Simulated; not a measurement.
## Nd2GeB: competing structures

Computed with an electronic-structure code, DFT PBE, scalar-relativistic, plane waves, PAW, and for the lanthanide a 4f-in-core norm-conserving potential. Settings: cutoff 660 eV, Γ-centred meshes spaced at most about 0.3 Å⁻¹, and about 0.25 Å⁻¹ or finer for metals (2π included), Gaussian smearing. No spin polarisation.

The zero of energy is the elements' standard structures at the same level; no fitted shifts are applied.

These are static total energies at zero pressure. Only the structures computed here compete, so a lower one can exist.

Invented guesses were relaxed alike, and ends that match in structure were merged. ΔE counts from the first row. Coordination counts B or Ge atoms around Nd (for each partner element, those within 1.25 times its shortest distance or 1.15 times the sum of covalent radii, where it is the nearest in units of that sum or under 1.3; a plus sign parts groups by distance over the sum of covalent radii). The ends were matched against large subsets of the Crystallography Open Database and the Materials Project, so a missing match doesn't prove that a structure is unreported.

| # | reached from | type and space group | atoms | Å³/atom | coordination | ΔE (meV/atom) | gap on mesh (eV) | in databases |
| --- | --- | --- | --- | --- | --- | --- | --- | --- |
| 1 | ScAgSe2 type (P-3m1) | P-3m1 (No. 164) | 4 | 24.4 | Nd 6 | 0 | 0.00 | no match |
| 2 | Tm2InAg type (P4/mmm) | P4/mmm (No. 123) | 4 | 21.6 | Nd 8 | 34 | 0.00 | no match |
| 3 | NdNiO2 type (P4/mmm) | P4/mmm (No. 123) | 4 | 25.0 | Nd 6 | 252 | 0.00 | no match |
| 4 | random cell | P6/mmm (No. 191) | 4 | 24.2 | Nd 3+6 | 712 | 0.00 | no match |

The lowest: Space group P-3m1 (No. 164), trigonal, a = 4.281 Å, c = 6.149 Å. Nd is surrounded by 3 B at 2.82 Å and 3 Ge at 3.00 Å; Ge is surrounded by 6 Nd at 3.00 Å and 2 B at 3.07 Å; B is surrounded by 6 Nd at 2.82 Å and 2 Ge at 3.07 Å. Its energy over the elements is −0.12 eV/atom. A negative formation energy is needed for stability but isn't enough: competing phases decide. An observed structure of this formula, if there is one, may be missing.

```yaml
crystal:
  lattice:
    - [4.28100, 0.00000, 0.00000]
    - [-2.14050, 3.70745, 0.00000]
    - [0.00000, 0.00000, 6.14919]
  atoms:
    - { symbol: Nd, position: [0.33333, 0.66667, 0.27794] }
    - { symbol: Nd, position: [0.66667, 0.33333, 0.72206] }
    - { symbol: Ge, position: [0.00000, 0.00000, 0.00000] }
    - { symbol: B, position: [0.00000, 0.00000, 0.50000] }
```

The second: Space group P4/mmm (No. 123), tetragonal, a = 3.328 Å, c = 7.808 Å. Nd has 4 B at 2.92 Å, 4 Ge at 3.21 Å and 5 Nd at 3.33–3.45 Å; around Ge lie 8 Nd at 3.21 Å, 4 Ge at 3.33 Å and 2 B at 3.90 Å; around B lie 8 Nd at 2.92 Å, 4 B at 3.33 Å and 2 Ge at 3.90 Å. Counting B or Ge atoms around Nd, the first has Nd 6 and the second has Nd 8. Cells relaxed within their symmetry can be saddle points.

```yaml
crystal:
  lattice:
    - [3.32786, 0.00000, 0.00000]
    - [0.00000, 3.32786, 0.00000]
    - [0.00000, 0.00000, 7.80841]
  atoms:
    - { symbol: Nd, position: [0.00000, 0.00000, 0.72070] }
    - { symbol: Nd, position: [0.00000, 0.00000, 0.27930] }
    - { symbol: Ge, position: [0.50000, 0.50000, 0.00000] }
    - { symbol: B, position: [0.50000, 0.50000, 0.50000] }
```

Some types were kept out of the candidates beforehand, so the set may lack a known form.

The lanthanide is trivalent by construction, without f bands, f moments or other valences. The reference runs of the other elements, and any phases without the lanthanide, used 420 eV, which shifts energies against them by under 10 meV/atom. The lanthanide's reference is the lowest of its hcp, dhcp and fcc cells.
